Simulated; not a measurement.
Input:

Input:
```yaml
crystal:
  lattice:
    - [5.2303530145, 0.0, 0.0]
    - [-2.6151765073, 4.5296185813, 0.0]
    - [0.0, 0.0, 4.1929238053]
  atoms:
    - { symbol: Sn, position: [0.3333333333, 0.6666666667, 0.25] }
    - { symbol: Sn, position: [0.6666666667, 0.3333333333, 0.75] }
    - { symbol: Ni, position: [0.8405059147, 0.6810118293, 0.25] }
    - { symbol: Ni, position: [0.1594940853, 0.8405059147, 0.75] }
    - { symbol: Ni, position: [0.3189881707, 0.1594940853, 0.25] }
    - { symbol: Ni, position: [0.1594940853, 0.3189881707, 0.75] }
    - { symbol: Ni, position: [0.8405059147, 0.1594940853, 0.25] }
    - { symbol: Ni, position: [0.6810118293, 0.8405059147, 0.75] }
kpoints:
  mp_grid: { grid: [9, 9, 10] }
basis: { xc_grid: 2 }
hamiltonian:
  xc: pbesol
  pseudopotentials: { kind: paw }
scf:
  occupations: { method: gaussian, width: 0.1 }
relax:
  f_tol: 0.002
  max_steps: 60
  cell: { stress_tol: 0.015 }
output: { eigenvalues: true }
```

Output (shortened):

```
Pseudopotential: Sn, paw, valence charge 14
Pseudopotential: Ni, paw, valence charge 18
Functional definition: PBEsol
Crystal: 8 atoms, lattice volume = 99.337 Å³
Basis set: ecut = 420 eV, 1941 PW (Γ), exchange–correlation on 72×72×60 points (8 copies of the dense FFT grid, shifted against one another)
Bands: 82, of which v1, the nominal top of the filled ones, is band 68 counted from 1 (67 counted from 0)
Symmetry: 24 space group operations
Space group: P63/mmc (ITA 194), of the structure as read, at distance tolerance 4.6e-5 Å
k-points: 72 of 810
SCF iter   1: F=—  HF=-46731.199047 eV  |F-HF|=—  |Δ(HF+E_count)|=         —  Δρ=2.34e-2  dr2=3.09e-1  ethr=1.77e-3  ⟨swp⟩=5.4  Hψ=21218  notcnv=0  defer=98
preconditioner: auto → Kerker (q_TF=auto, 2.875 Å⁻¹)
SCF iter   2: F=—  HF=-46731.150017 eV  |F-HF|=—  |Δ(HF+E_count)|=   4.90e-2  Δρ=5.91e-3  dr2=2.37e-2  ethr=2.27e-4  ⟨swp⟩=2.9  Hψ=11587  notcnv=0  defer=483
SCF iter   3: F=—  HF=-46731.146347 eV  |F-HF|=—  |Δ(HF+E_count)|=   3.67e-3  Δρ=1.79e-3  dr2=2.83e-3  ethr=1.75e-5  ⟨swp⟩=1.3  Hψ=5677  notcnv=0  defer=483
SCF iter   4: F=—  HF=-46731.145820 eV  |F-HF|=—  |Δ(HF+E_count)|=   5.28e-4  Δρ=3.23e-4  dr2=5.66e-5  ethr=2.08e-6  ⟨swp⟩=2.0  Hψ=7356  notcnv=0  defer=483
SCF iter   5: F=—  HF=-46731.145852 eV  |F-HF|=—  |Δ(HF+E_count)|=   3.26e-5  Δρ=1.04e-4  dr2=1.46e-5  ethr=4.16e-8  ⟨swp⟩=2.0  Hψ=9136  notcnv=0  defer=483
SCF iter   6: F=—  HF=-46731.145849 eV  |F-HF|=—  |Δ(HF+E_count)|=   3.43e-6  Δρ=4.46e-5  dr2=2.26e-6  ethr=1.07e-8  ⟨swp⟩=2.0  Hψ=6856  notcnv=0  defer=483
SCF iter   7: F=-46731.145849 eV  HF=-46731.145849 eV  |F-HF|=6.31e-8  |Δ(HF+E_count)|=   2.16e-7  Δρ=8.16e-6  dr2=8.54e-8  ethr=7.35e-11  ⟨swp⟩=9.0  Hψ=32250  notcnv=0
SCF 1 converged in 7 iterations: F = -46731.145849 eV  dr2 = 8.54e-8
relax step   1: F+E_penalty+E_count = -46731.14584872 eV  Δ(F+E_penalty+E_count) = +0.000e0 eV  max|allowed force component| = 1.225e-2 eV/Å  Δτ_max = 0.0000 Å  P = +0.055 GPa  Ω = 99.337 Å³  (7 SCF iters, dr2 threshold 1.00e-7 eV, accepted)
Crystal: 8 atoms, lattice volume = 99.351 Å³
iter 1 solved again at ethr=1.13e-8 eV; its pass at ethr=3.10e-3 eV (dr2=1.54e-5 eV) is discarded
SCF iter   1: F=—  HF=-46731.145878 eV  |F-HF|=—  |Δ(HF+E_count)|=         —  Δρ=6.84e-5  dr2=1.46e-5  ethr=1.13e-8  ⟨swp⟩=1.9  Hψ=17700  notcnv=0
preconditioner: auto → Kerker (q_TF=auto, 2.875 Å⁻¹)
SCF iter   2: F=—  HF=-46731.145867 eV  |F-HF|=—  |Δ(HF+E_count)|=   1.09e-5  Δρ=4.44e-5  dr2=7.25e-6  ethr=1.07e-8  ⟨swp⟩=1.0  Hψ=5904  notcnv=0
SCF iter   3: F=—  HF=-46731.145865 eV  |F-HF|=—  |Δ(HF+E_count)|=   2.59e-6  Δρ=1.03e-5  dr2=1.03e-7  ethr=5.33e-9  ⟨swp⟩=2.0  Hψ=8215  notcnv=0
iter 4 did not close the SCF: its close was put off for the readings that it lacked (scf_convergence_deferred on its scf_iter line)
SCF iter   4: F=-46731.145865 eV  HF=-46731.145865 eV  |F-HF|=5.28e-9  |Δ(HF+E_count)|=   1.97e-8  Δρ=2.84e-6  dr2=6.72e-9  ethr=7.54e-11  ⟨swp⟩=2.4  Hψ=10019  notcnv=0
iter 5 did not close the SCF: its close was put off for the readings that it lacked (scf_convergence_deferred on its scf_iter line)
SCF iter   5: F=-46731.145865 eV  HF=-46731.145865 eV  |F-HF|=2.34e-9  |Δ(HF+E_count)|=   1.72e-9  Δρ=1.67e-6  dr2=2.14e-9  ethr=4.94e-12  ⟨swp⟩=2.0  Hψ=10657  notcnv=0
SCF iter   6: F=-46731.145865 eV  HF=-46731.145865 eV  |F-HF|=1.31e-10  |Δ(HF+E_count)|=  4.37e-10  Δρ=5.18e-7  dr2=1.60e-10  ethr=1.57e-12  ⟨swp⟩=2.1  Hψ=17454  notcnv=0
SCF 2 converged in 6 iterations: F = -46731.145865 eV  dr2 = 1.60e-10
relax step   2: F+E_penalty+E_count = -46731.14586487 eV  Δ(F+E_penalty+E_count) = -1.616e-5 eV  max|allowed force component| = 7.313e-3 eV/Å  Δτ_max = 0.0004 Å  P = +0.024 GPa  Ω = 99.351 Å³  energy of the carried Pulay correction = -9.090e-6 eV  (6 SCF …
Crystal: 8 atoms, lattice volume = 99.357 Å³
iter 1 solved again at ethr=2.35e-8 eV; its pass at ethr=3.10e-3 eV (dr2=3.19e-5 eV) is discarded
SCF iter   1: F=—  HF=-46731.145890 eV  |F-HF|=—  |Δ(HF+E_count)|=         —  Δρ=1.03e-4  dr2=2.98e-5  ethr=2.35e-8  ⟨swp⟩=1.9  Hψ=17554  notcnv=0
preconditioner: auto → Kerker (q_TF=auto, 2.875 Å⁻¹)
SCF iter   2: F=—  HF=-46731.145885 eV  |F-HF|=—  |Δ(HF+E_count)|=   5.27e-6  Δρ=6.53e-5  dr2=1.46e-5  ethr=2.19e-8  ⟨swp⟩=1.0  Hψ=5904  notcnv=0
SCF iter   3: F=—  HF=-46731.145876 eV  |F-HF|=—  |Δ(HF+E_count)|=   8.84e-6  Δρ=1.42e-5  dr2=1.77e-7  ethr=1.07e-8  ⟨swp⟩=2.0  Hψ=8221  notcnv=0
SCF iter   4: F=—  HF=-46731.145874 eV  |F-HF|=—  |Δ(HF+E_count)|=   2.40e-6  Δρ=3.15e-6  dr2=1.25e-8  ethr=1.30e-10  ⟨swp⟩=2.3  Hψ=9295  notcnv=0
iter 5 did not close the SCF: its close was put off for the readings that it lacked (scf_convergence_deferred on its scf_iter line)
SCF iter   5: F=-46731.145874 eV  HF=-46731.145874 eV  |F-HF|=1.41e-9  |Δ(HF+E_count)|=   3.48e-9  Δρ=1.45e-6  dr2=1.92e-9  ethr=9.17e-12  ⟨swp⟩=2.5  Hψ=10535  notcnv=0
SCF iter   6: F=-46731.145874 eV  HF=-46731.145874 eV  |F-HF|=2.26e-10  |Δ(HF+E_count)|=  3.13e-10  Δρ=5.36e-7  dr2=1.87e-10  ethr=1.41e-12  ⟨swp⟩=3.0  Hψ=22416  notcnv=0
SCF 3 converged in 6 iterations: F = -46731.145874 eV  dr2 = 1.87e-10
relax step   3: F+E_penalty+E_count = -46731.14587390 eV  Δ(F+E_penalty+E_count) = -9.025e-6 eV  max|allowed force component| = 5.035e-5 eV/Å  Δτ_max = 0.0006 Å  P = +0.005 GPa  Ω = 99.357 Å³  energy of the carried Pulay correction = -1.356e-5 eV  (6 SCF …
Crystal: 8 atoms, lattice volume = 99.357 Å³
iter 1 solved again at ethr=4.43e-8 eV; its pass at ethr=3.10e-3 eV (dr2=6.02e-5 eV) is discarded
SCF iter   1: F=—  HF=-46731.145899 eV  |F-HF|=—  |Δ(HF+E_count)|=         —  Δρ=2.14e-4  dr2=9.32e-7  ethr=4.43e-8  ⟨swp⟩=3.6  Hψ=38551  notcnv=0
preconditioner: auto → Kerker (q_TF=auto, 2.875 Å⁻¹)
SCF iter   2: F=—  HF=-46731.145892 eV  |F-HF|=—  |Δ(HF+E_count)|=   7.79e-6  Δρ=1.09e-4  dr2=2.42e-7  ethr=6.86e-10  ⟨swp⟩=1.9  Hψ=7614  notcnv=0
SCF iter   3: F=—  HF=-46731.145893 eV  |F-HF|=—  |Δ(HF+E_count)|=   1.62e-6  Δρ=5.79e-7  dr2=1.72e-10  ethr=1.78e-10  ⟨swp⟩=1.0  Hψ=5904  notcnv=0
iter 4 did not close the SCF: its close was put off for the readings that it lacked (scf_convergence_deferred on its scf_iter line)
SCF iter   4: F=-46731.145893 eV  HF=-46731.145893 eV  |F-HF|=7.28e-12  |Δ(HF+E_count)|=  1.31e-10  Δρ=8.44e-8  dr2=6.88e-12  ethr=1.00e-12  ⟨swp⟩=2.0  Hψ=8199  notcnv=0
iter 5 did not close the SCF: its close was put off for the readings that it lacked (scf_convergence_deferred on its scf_iter line)
SCF iter   5: F=-46731.145893 eV  HF=-46731.145893 eV  |F-HF|=2.18e-11  |Δ(HF+E_count)|=  1.46e-11  Δρ=3.96e-8  dr2=2.31e-12  ethr=1.00e-12  ⟨swp⟩=1.0  Hψ=5904  notcnv=0
iter 6 did not close the SCF: its close was put off for the readings that it lacked (scf_convergence_deferred on its scf_iter line)
SCF iter   6: F=-46731.145893 eV  HF=-46731.145893 eV  |F-HF|=2.91e-11  |Δ(HF+E_count)|=  7.28e-12  Δρ=1.63e-8  dr2=2.69e-13  ethr=1.00e-12  ⟨swp⟩=1.0  Hψ=5904  notcnv=0
iter 7 did not close the SCF: its close was put off for the readings that it lacked (scf_convergence_deferred on its scf_iter line)
SCF iter   7: F=-46731.145893 eV  HF=-46731.145893 eV  |F-HF|=2.18e-11  |Δ(HF+E_count)|=  2.18e-11  Δρ=4.21e-9  dr2=1.51e-14  ethr=1.00e-12  ⟨swp⟩=1.0  Hψ=5904  notcnv=0
SCF iter   8: F=-46731.145893 eV  HF=-46731.145893 eV  |F-HF|=7.28e-12  |Δ(HF+E_count)|=    0.00e0  Δρ=6.67e-10  dr2=2.76e-16  ethr=1.00e-12  ⟨swp⟩=3.0  Hψ=20666  notcnv=0
SCF 4 converged in 8 iterations: F = -46731.145893 eV  dr2 = 2.76e-16
relax step   4: F+E_penalty+E_count = -46731.14589316 eV  Δ(F+E_penalty+E_count) = -1.927e-5 eV  max|allowed force component| = 4.699e-5 eV/Å  Δτ_max = 0.0000 Å  P = +0.005 GPa  Ω = 99.357 Å³  stress off target by 6.03e-3 GPa  SCF on the basis re-selected at …
basis re-selected at this cell: Δ(F+E_penalty+E_count) = -1.927e-5 eV, ΔP =  0.000 GPa vs the last step
the relaxation is at rest under the 24 symmetry operations that the run kept from its start: a minimum is not shown …
SCF converged after 8 iterations
Stability not checked: this state was not tested for a lower state beside it, because too few of the mixer's solves of this state at the end of the SCF gave a …
Free energy (F): -46731.145893 eV
Harris-Foulkes:  -46731.145893 eV  (|F-HF|=7.28e-12)
Internal energy: -46731.122377 eV  (E = F + TS)
E sigma→0 (E₀):  -46731.134135 eV
Entropy (-TS):   -0.023516 eV (-2.940 meV/atom)
Fermi energy:    18.209999 eV
--- Per-component energies (eV) ---
  E_band       = -1633.835279
  E_kinetic    = 2093.890974
  E_local      = -22922.702410  (includes V_loc(G=0)·N_el)
  E_nonlocal   = 3783.733970
  E_hartree    = 10085.535148
  E_xc         = -1267.722448
  E_vxc        = -853.920724  (∫ρ·V_xc dr)
  E_paw        = -17731.346226  (= ΣΔE_a)
  E_vpaw       = -3905.910129  (= ΣTr[D̂ρ^β])
  E_aug_tail   = 0.002745  (compensation charges beyond the density's cutoff)
  E_ewald      = -20774.267543
  E_core_change = 1.753413  (= ΣΔE_core)
  E_smearing   = -0.023516  (= −TS)
  E_closure    =  0.000000  (closes the sum)
  Σ components = -46731.145893   (vs F -46731.145893, Δ=0.00e0)
  [band-id]    e_kinetic+e_local+e_nonlocal+2·e_hartree+e_vxc+e_vpaw+e_augmentation_tail = -1633.835278   (vs E_band -1633.835279, Δ=1.12e-6)
--- Forces (eV/Å), atoms counted from 1 ---
  atom   1  Sn     0.00000000     0.00000000     0.00000000
  atom   2  Sn     0.00000000     0.00000000     0.00000000
  atom   3  Ni     0.00000000    -0.00004699     0.00000000
  atom   4  Ni     0.00004070    -0.00002350     0.00000000
  atom   5  Ni     0.00004070     0.00002350     0.00000000
  atom   6  Ni     0.00000000     0.00004699     0.00000000
  atom   7  Ni    -0.00004070     0.00002350     0.00000000
  atom   8  Ni    -0.00004070    -0.00002350     0.00000000
  max |Σ_I F_I| component: 1.62e-17 eV/Å
--- Stress (GPa, compression-positive) ---
        0.003786       0.000000       0.000000
        0.000000       0.003786       0.000000
        0.000000       0.000000       0.006026
  P = ⅓ Tr σ = 0.0045 GPa (0.045 kbar)
--- Band table (eV; the first three rows and the last of 72) ---
  k-point 0: bands = ["-84.4422", "-84.4276", "-84.4276", "-84.4252", "-84.4192", "-84.4192", "-45.0522", "-45.0417", "-45.0362", "-45.0362", "-45.0242", "-45.0242", "-45.0162", "-45.0110", "-45.0110", "-45.0044", "-44.9642", "-44.9517", "-44.9517", …
  k-point 1: bands = ["-84.4418", "-84.4274", "-84.4274", "-84.4256", "-84.4194", "-84.4194", "-45.0509", "-45.0415", "-45.0402", "-45.0402", "-45.0262", "-45.0262", "-45.0153", "-45.0052", "-45.0052", "-45.0034", "-44.9651", "-44.9514", "-44.9514", …
  k-point 2: bands = ["-84.4406", "-84.4268", "-84.4268", "-84.4268", "-84.4200", "-84.4200", "-45.0475", "-45.0465", "-45.0465", "-45.0411", "-45.0316", "-45.0316", "-45.0119", "-45.0005", "-44.9937", "-44.9937", "-44.9680", "-44.9509", "-44.9509", …
  k-point 71: bands = ["-84.4312", "-84.4312", "-84.4259", "-84.4259", "-84.4234", "-84.4234", "-45.0461", "-45.0461", "-45.0412", "-45.0412", "-45.0227", "-45.0227", "-44.9944", "-44.9944", "-44.9706", "-44.9706", "-44.9630", "-44.9630", "-44.9596", …
--- Relaxed structure (3 steps of the walk, 3 accepted, 1 SCFs on fresh bases) ---
  F+E_penalty+E_count = -46731.14589316 eV   max|allowed force component| = 4.699e-5 eV/Å   (the final SCF, on the basis selected at the relaxed cell)
  cell:  # Å, volume = 99.3573 Å³
    - [5.230728295374526, 2.886951622771951e-11, 0.0]
    - [-2.615364147712265, 4.529943584073977, 0.0]
    - [0.0, 0.0, 4.1931929876574765]
  atoms:
    - { symbol: Sn, position: [0.33333333333333326, 0.6666666666666666, 0.24999999999999997] }
    - { symbol: Sn, position: [0.6666666666666667, 0.3333333333333333, 0.7499999999999999] }
    - { symbol: Ni, position: [0.8404005064887865, 0.680801012977573, 0.24999999999999997] }
    - { symbol: Ni, position: [0.15959949351121344, 0.8404005064887866, 0.7499999999999999] }
    - { symbol: Ni, position: [0.31919898702242677, 0.15959949351121336, 0.24999999999999997] }
    - { symbol: Ni, position: [0.15959949351121336, 0.31919898702242666, 0.7499999999999999] }
    - { symbol: Ni, position: [0.8404005064887866, 0.15959949351121333, 0.24999999999999997] }
    - { symbol: Ni, position: [0.6808010129775732, 0.8404005064887865, 0.7499999999999999] }
```

Cost: roughly 2.3 core-minutes on shared cores.

Space group P6_3/mmc. The workflow started from an entry of the Crystallography Open Database (COD), which files this formula under 3 space groups. Its standing as an ambient phase is unchecked. Symmetry was held in the PBEsol relaxation; whether a distortion lowers the energy is not shown. No spin polarisation was allowed. Scalar-relativistic: spin–orbit coupling is off unless named, which matters more the heavier the elements.

Potentials: the later of the program's two PAW sets.

The program is a plane-wave DFT code.
